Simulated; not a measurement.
With DFT-r²SCAN with PAW potentials, SiO2 in the hexagonal phase (P6_222; Si on 3c, O on 6j) relaxes to a = 5.059 Å, c = 5.541 Å. Si has 4 nearest neighbours from 1.61 Å (tetrahedral); O has 2 nearest neighbours from 1.61 Å (bent). Its formation energy from the elements is -2.98 eV/atom, with no fitted shifts.

The Kohn–Sham gap is 6.29 eV (indirect). The valence maximum lies on the Γ–A line, 85 % of the way from Γ and the conduction minimum at Γ. The screened hybrid HSE06 puts the gap at 7.50 eV. Electrons at the band edge weigh 0.52 mₑ (isotropic). The hole mass is 2.3, 3.0, 3.0 mₑ (principal values).

The bulk modulus is 1440 kbar. Bader charges are Si +3.37, O -1.69 e.

This is a known high-temperature phase of the composition, computed here at zero pressure and temperature. The r²SCAN relaxation kept the symmetry of its start; whether a distortion lowers the energy is not shown. The references are the lowest solids computed at this level, not always the standard phases (solids in place of the gases).

Potentials: the later of the program's two PAW sets.
